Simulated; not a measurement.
TiGeO:
```yaml
crystal:
  lattice:
    - [3.33325, 0.00000, 0.00000]
    - [0.00000, 3.33325, 0.00000]
    - [0.00000, 0.00000, 6.82450]
  atoms:
    - { symbol: Ti, position: [0.00000, 0.50000, 0.67844] }
    - { symbol: Ti, position: [0.50000, 0.00000, 0.32156] }
    - { symbol: Ge, position: [0.00000, 0.00000, 0.00000] }
    - { symbol: Ge, position: [0.50000, 0.50000, 0.00000] }
    - { symbol: O, position: [0.50000, 0.00000, 0.60521] }
    - { symbol: O, position: [0.00000, 0.50000, 0.39479] }
```

Relaxed with DFT-r²SCAN with PAW potentials. Indices refer to the conventional cell of P4/nmm, a = b = 3.3332 Å, c = 6.8245 Å, α = β = γ = 90.00°.

### Question
Simulate the powder diffraction pattern (Cu Kα, λ = 1.54184 Å; lines above 1 %) up to 2θ = 90°.

### Answer
Simulated powder pattern, Cu Kα, λ = 1.54184 Å (kinematic, ideal powder, no thermal factors, no anomalous dispersion; the 30 strongest lines at most, above 1 %, up to 2θ = 90°):

```
2θ (°)  d (Å)  I/Imax (%)    hkl
------  -----  ----------  -----
12.97   6.824          54  (001)
26.11   3.412          17  (002)
29.83   2.995          21  (101)
37.73   2.384         4.6  (102)
39.62   2.275          37  (003)
40.49   2.228         100  (111)
46.85   1.939          56  (112)
48.45   1.879         2.8  (103)
53.73   1.706         2.6  (004)
55.11   1.667          31  (200)
56.20   1.637         2.2  (113)
56.87   1.619         6.3  (201)
61.01   1.519         6.1  (104)
61.97   1.498         6.2  (202)
63.92   1.456         4.3  (211)
67.81   1.382          17  (114)
68.72   1.366         1.7  (212)
68.78   1.365         1.2  (005)
69.98   1.344          25  (203)
76.39   1.247         1.0  (213)
80.58   1.192         3.4  (204)
81.49   1.181          10  (115)
81.71   1.178         8.9  (220)
83.19   1.161         2.3  (221)
85.34   1.137         2.7  (006)
86.75   1.123         4.0  (214)
87.59   1.114         2.4  (222)
```

The start of the workflow was typed in or built on a structure type; neither database checked (COD, Materials Project) lists it. Its standing as an ambient phase is unchecked. The cell was relaxed with r²SCAN under the symmetry of its start; its stability against distortions is not shown here. The workflow began spin-polarised and lost its moments. The volume moved by -18 % from the start of the relaxation.

Potentials: the earlier of the program's two PAW sets. The files were generated under PBE; for other functionals the program regenerates the frozen cores, and for LDA and PBEsol the local potential too.
